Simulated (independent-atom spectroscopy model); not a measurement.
## X-ray reflectivity of MgO / GaP / Rh / LiF / GaN

Calculated: specular X-ray reflectivity by Parratt recursion with Névot-Croce roughness and Henke factors; no beam divergence or background; θ is the grazing angle of incidence, not 2θ. Photon energy 17479.3 eV; layers from the top.

| layer | density (g/cm³) | thickness (nm) | roughness of its top (nm) |
| --- | --- | --- | --- |
| MgO | 3.23 | 5.12 | 0.26 |
| GaP | 4 | 5.13 | 0.64 |
| Rh | 11.14 | 34.7 | 0.49 |
| LiF | 2.41 | 6.14 | 0.21 |
| GaN | 6.15 | substrate | 0.53 |

| θ (°) | log₁₀ R |
| --- | --- |
| 0.06 | 0.00 |
| 0.07 | 0.00 |
| 0.08 | -0.01 |
| 0.09 | -0.01 |
| 0.1 | -0.01 |
| 0.11 | -0.01 |
| 0.12 | -0.02 |
| 0.13 | -0.02 |
| 0.14 | -0.03 |
| 0.15 | -0.05 |
| 0.16 | -0.07 |
| 0.17 | -0.10 |
| 0.18 | -0.12 |
| 0.19 | -0.14 |
| 0.2 | -0.15 |
| 0.21 | -0.41 |
| 0.22 | -0.49 |
| 0.23 | -0.80 |
| 0.24 | -1.25 |
| 0.25 | -0.78 |
| 0.26 | -1.31 |
| 0.27 | -2.22 |
| 0.28 | -1.33 |
| 0.29 | -1.47 |
| 0.3 | -2.21 |
| 0.31 | -3.28 |
| 0.32 | -2.32 |
| 0.33 | -2.08 |
| 0.34 | -2.06 |
| 0.35 | -2.31 |
| 0.36 | -3.15 |
| 0.37 | -2.63 |
| 0.38 | -2.04 |
| 0.39 | -1.94 |
| 0.4 | -2.25 |
| 0.41 | -3.45 |
| 0.42 | -2.40 |
| 0.43 | -2.02 |
| 0.44 | -2.12 |
| 0.45 | -2.79 |
| 0.46 | -3.41 |
| 0.47 | -2.47 |
| 0.48 | -2.35 |
| 0.49 | -2.57 |
| 0.5 | -2.92 |
| 0.51 | -3.01 |
| 0.52 | -2.99 |
| 0.53 | -2.85 |
| 0.54 | -2.67 |
| 0.55 | -2.72 |
| 0.56 | -3.20 |
| 0.57 | -4.12 |
| 0.58 | -2.99 |
| 0.59 | -2.72 |
| 0.6 | -2.86 |
| 0.61 | -3.52 |
| 0.62 | -4.35 |
| 0.63 | -3.26 |
| 0.64 | -3.07 |
| 0.65 | -3.24 |

The reflectivity stays below one half from 0.21° on. Away from its ends the grid shows 9 minima deeper than 0.02 in log₁₀ R, and log₁₀ R is -3.2 at 0.65°. Above the critical angle this step would barely resolve the fastest fringes.
